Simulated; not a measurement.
PtS:
Space group P4₂/mmc (No. 131); a = b = 3.5318 Å, c = 6.1115 Å, α = β = γ = 90.00°

```
atom  site  symmetry       x       y       z
----  ----  --------  ------  ------  ------
Pt      2c      mmm.  0.0000  0.5000  0.0000
S       2e      -4m2  0.0000  0.0000  0.2500
```

Relaxed at zero pressure with the unnamed program at the PBE level (PAW).

The volume is raised by 9 % and shape and atoms relax at that volume. What pressure results, and how do the axes share the change?

-8.8 GPa; a 4.0 %, b 4.0 %, c 0.7 %; the energy rises by 51 meV/atom.

The gap sampled on the k-mesh is 0.42 eV before. And after?

0.17 eV.

Give the new structure.


Space group P4₂/mmc (No. 131); a = 3.674 Å, b = 3.674 Å, c = 6.156 Å, α = 90.00°, β = 90.00°, γ = 90.00°

| atom | site | symmetry | x | y | z |
|---|---|---|---|---|---|
| Pt | 2c | mmm. | 0.0000 | 0.5000 | 0.0000 |
| S | 2e | -4m2 | 0.0000 | 0.0000 | 0.2500 |

The phase is kept; no other phase was compared at this pressure.

Space group P4_2/mmc. The cell is a constructed one: a structure type filled with these elements; the Crystallography Open Database files this formula in space group No. 131, but the cells were not matched. Its standing as an ambient phase is unchecked. The PBE relaxation kept the symmetry of its start; its stability against distortions is not shown here. The run is not spin-polarised. Spin–orbit coupling is left out wherever it is not named.

Potentials: the later of the program's two PAW sets.
